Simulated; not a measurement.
AlN:
```cif
data_AlN
_chemical_formula_sum 'N1 Al1'
_space_group_name_H-M_alt 'P 1'
_space_group_IT_number 1
_cell_length_a 2.87834
_cell_length_b 2.87834
_cell_length_c 2.87834
_cell_angle_alpha 60.000
_cell_angle_beta 60.000
_cell_angle_gamma 60.000
loop_
_space_group_symop_operation_xyz
  'x, y, z'
loop_
_atom_site_label
_atom_site_type_symbol
_atom_site_fract_x
_atom_site_fract_y
_atom_site_fract_z
_atom_site_occupancy
N1 N 0.00000 0.00000 0.00000 1
Al1 Al 0.50000 0.50000 0.50000 1
```

Relaxed with PBE.

Problem. Give the optical modes at the zone centre with their infrared and Raman activity from DFPT, PBE (plane waves, PAW).

Solution. Transverse frequencies, without the LO–TO term; a row sums one degenerate level.

```json
[
 {"ω (cm⁻¹)": "440", "degeneracy": "3", "IR ((D/Å)²/amu)": "67.21", "Raman (Å⁴/amu)": "0", "activity": "IR", "symmetry": "T1u"}
]
```

Problem. How high does the top mode go among those that the LO–TO term moves?

Solution. 860 cm⁻¹ for q along x.

Space group Fm-3m (rock salt). This is a known high-pressure phase of the composition, computed here at zero pressure and temperature. Symmetry was held in the PBE relaxation; phonons on a q-mesh show no instability.

Potentials: the later of the program's two PAW sets.
